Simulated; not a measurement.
AcAs, relaxed from a CuPt-type start to space group Fm-3m (read at 0.02 Å), explained

The computed numbers are results of r²SCAN, scalar-relativistic (no spin polarisation) in a plane-wave PAW code at 600 eV, 10×10×10 k-mesh, Gaussian smearing of 0.05 eV. The datasets are the program's generated set soft_2.

The cell came from substitution into a structure type; whether the compound takes it is for experiment to say.

The relaxed structure (symmetry read at 0.01 Å). Symmetry: Fm-3m, No. 225, cubic system. Conventional cell: a = 6.441 Å, b = 6.441 Å, c = 6.441 Å, α = 90.00°, β = 90.00°, γ = 90.00°. Around Ac (site symmetry m-3m) lie 6 As at 3.22 Å. As (site symmetry m-3m) has 6 Ac at 3.22 Å as nearest neighbours. (Neighbours are counted to 15 % beyond the shortest distance.)

Results at this level of theory:

| Item | Value |
| --- | --- |
| Volume | 33.40 Å³/atom |
| Band gap | 0.34 eV |
| Smallest direct gap | 0.55 eV |
| Bader charges | Ac 1.85; As -1.85 e |
| f electrons (orthogonalised atomic orbitals) | Ac 0.40 |
| Bulk modulus (Birch–Murnaghan) | 64 GPa |
| Pressure derivative B0′ | 4.2 |
| Shear modulus (Hill) | 41 GPa |
| Young's modulus | 102 GPa |
| Poisson's ratio | 0.24 |
| Elastically stable | yes |

Q: Should it be a metal or an insulator?

A: Formal charges Ac³⁺, As³⁻ balance and leave closed shells on every ion, so a band insulator is expected, and the gap is 0.34 eV.

Q: How ionic is it?

A: Bader charges against formal ones: Ac +1.85 (+3), As −1.85 (−3). The cations give up 62 % of the formal charge; Bader charges stay under formal ones because the anions' density reaches into the cations' basins, the more so the higher the formal charge and the softer the anion.

Q: How stiff is it, in energy terms?

A: B0·V0 = 63.8 GPa × 33.42 Å³ = 13.32 eV/atom sets the scale: near the minimum ΔE ≈ ½ B0 V0 x², with x = V/V0 − 1, and a pressure of 0.6 GPa squeezes the volume by about 1 %. At the ends of the curve: x = −4.1 % predicts 11.0 meV/atom and the run gives 11.9; x = +6.9 % predicts 31.9 meV/atom and the run gives 28.4. Compression costs more and expansion less than the parabola says, since the crystal stiffens as it shrinks; B0′ measures that.

Q: Which Debye temperature follows from the elastic moduli?

A: K = 64 GPa and G = 41 GPa (Hill). With a density of 7.505 g/cm³ (mean mass 151.0 u, 33.40 Å³/atom), K = 64.0 and G = 41.1 GPa from the unrounded constants, v_l = √((K + 4G/3)/ρ) = 3980 m/s and v_t = √(G/ρ) = 2340 m/s. The mean [(1/v_l³ + 2/v_t³)/3]^(−1/3) is 2590 m/s, and θ_D = (ħ/k_B)(6π²/V)^(1/3) v_m ≈ 240 K, with V the volume an atom.

For elements this heavy, spin–orbit coupling would shift levels and gaps; it isn't included here.

Wall times with 2 atoms in the input, where recorded: r2SCAN fixed-volume relaxation (5 runs), 41 to 46 s each; r2SCAN single point, 58 s; r2SCAN elastic-constant run, 3.9 min. They ran on 2 threads (processor not recorded). The times give a sense of scale, and aren't a controlled comparison. The program was a development build.
